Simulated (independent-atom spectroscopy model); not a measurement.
X-ray reflectivity of CoSi₂ / Si

Calculated: specular X-ray reflectivity by Parratt recursion with Névot-Croce roughness and Henke factors; no beam divergence or background; θ is the grazing angle of incidence, not 2θ. Photon energy 8047.8 eV; layers from the top.

```
layer  density (g/cm³)  thickness (nm)  roughness of its top (nm)
CoSi₂             4.66            2.18                       0.19
   Si             2.33       substrate                       0.58
```

```
θ (°)  log₁₀ R
  0.1    -0.02
 0.15    -0.04
  0.2    -0.07
 0.25    -0.75
  0.3    -1.19
 0.35    -1.46
  0.4    -1.66
 0.45    -1.83
  0.5    -1.97
 0.55    -2.10
  0.6    -2.22
 0.65    -2.33
  0.7    -2.44
 0.75    -2.54
  0.8    -2.64
 0.85    -2.74
  0.9    -2.83
 0.95    -2.93
    1    -3.02
 1.05    -3.12
  1.1    -3.21
 1.15    -3.31
  1.2    -3.40
 1.25    -3.50
  1.3    -3.60
 1.35    -3.69
  1.4    -3.79
 1.45    -3.89
  1.5    -3.98
 1.55    -4.07
  1.6    -4.17
 1.65    -4.25
  1.7    -4.34
 1.75    -4.42
  1.8    -4.49
 1.85    -4.56
  1.9    -4.63
 1.95    -4.68
    2    -4.73
 2.05    -4.78
```

The reflectivity stays below one half from 0.25° on. Away from its ends the grid shows no minima deeper than 0.02 in log₁₀ R, and log₁₀ R is -4.8 at 2.05°.
